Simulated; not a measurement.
A starting guess for Nb₂SiN:

```xyz
8
Lattice="2.9439 0.0000 0.0000 -1.4719 2.5495 0.0000 0.0000 0.0000 13.1960" Properties=species:S:1:pos:R:3 pbc="T T T"
Si     0.0000     1.6997     9.8970
Si     1.4719     0.8498     3.2990
Nb     0.0000     1.6997     1.1349
Nb     1.4719     0.8498     7.7329
Nb     1.4719     0.8498    12.0612
Nb     0.0000     1.6997     5.4631
N      0.0000     0.0000     0.0000
N      0.0000     0.0000     6.5980
```
Starting moments (μB, in the order of the atoms Si Si Nb Nb Nb Nb N N): 0.0 0.0 1.0 1.0 1.0 1.0 0.0 0.0.

Question: What pressure and largest force component does PBE (plane waves, PAW) find here?

Answer: 37.3 GPa and 3.98 eV/Å.

Question: Cell and atoms are relaxed under the start's symmetry. What changes?

Answer: The volume grows by 11.4 % and the energy changes by -299 meV/atom; space group P6_3/mmc. Structure at the end of this first relaxation, on a coarse k-mesh:
```xyz
8
Lattice="3.2245 0.0000 0.0000 -1.6122 2.7925 0.0000 0.0000 0.0000 12.2583" Properties=species:S:1:pos:R:3 pbc="T T T"
Si     0.0000     1.8617     9.1937
Si     1.6122     0.9308     3.0646
Nb     0.0000     1.8617     1.1531
Nb     1.6122     0.9308     7.2823
Nb     1.6122     0.9308    11.1052
Nb     0.0000     1.8617     4.9760
N      0.0000     0.0000     0.0000
N      0.0000     0.0000     6.1291
```

The start of the workflow was typed in or built on a structure type; neither database checked (COD, Materials Project) lists it. Whether it is the stable phase at ambient conditions was not checked. Symmetry was held in the PBE relaxation; whether a distortion lowers the energy is not shown. The workflow began spin-polarised and lost its moments.

Potentials: the earlier of the program's two PAW sets.
